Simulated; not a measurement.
### Question
Monolayer MnGe2P4 (MA2Z4 (octahedral core, outer Z over the far inner Z)-type, P-3m1 in the vacuum cell, 7 atoms) is relaxed with the unnamed program at the PBE level (PAW). What in-plane lattice and thickness result?

### Answer
a = 3.611 Å; 9.12 Å between the outermost nuclei.

Electronic character: metallic. Work function: 5.17 eV. Magnetic order: ferromagnetic. Net moment: 0.36 μB per atom.

The layer was typed in or built on a layer type; whether it exists free-standing was not checked. Symmetry was held in the PBE relaxation; its stability against distortions is not shown here. Magnetic state: ferromagnetic, chosen from 3 collinear starts compared on coarse meshes (ties went to the first, and starts can fall back to one state), not a proven ground state.

Potentials: the later of the program's two PAW sets.
